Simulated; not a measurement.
Compounds of Hf: energies of formation from the elements

All-electron LAPW under PBE, scalar-relativistic, energies extrapolated to zero smearing, at cells relaxed on PAW files: HfAu₂ (I4/mmm), a = 3.58 Å, b = 3.58 Å, c = 8.79 Å, α = 90.00°, β = 90.00°, γ = 90.00°; Hf₂Au (I4/mmm), a = 3.25 Å, b = 3.25 Å, c = 11.73 Å, α = 90.00°, β = 90.00°, γ = 90.00°; HfBe₂ (P6/mmm), a = 3.78 Å, b = 3.78 Å, c = 3.19 Å, α = 90.00°, β = 90.00°, γ = 120.00°; Hf₂Cd (I4/mmm), a = 3.09 Å, b = 3.09 Å, c = 13.82 Å, α = 90.00°, β = 90.00°, γ = 90.00°.

The elements are taken as Au fcc, Be hcp, Cd hcp, Hf hcp, by the same method, without zero-point or thermal terms. The structures needn't be the ground states, and some are hypothetical. Spin–orbit coupling is left out, and cells without a listed moment are non-magnetic or ran without spin. k spacings are 0.16 to 0.3 Å⁻¹, smearing 0.02 to 0.05 eV.

(1) Order them by formation energy per atom, most negative first.
A. HfBe₂ (P6/mmm)
B. Hf₂Au (I4/mmm)
C. Hf₂Cd (I4/mmm)
D. HfAu₂ (I4/mmm)

Answers

(1) D (-0.57 eV/atom), B (-0.44 eV/atom), A (-0.17 eV/atom), C (-0.09 eV/atom).

Cost: 14 timed runs behind this (inputs of 3 atoms) took 6.3 s to 14 min of wall time each (median 96 s), on 1 to 2 threads of various Arm Neoverse and Intel Xeon processors. The hosts were shared with other jobs. The program was a development build.
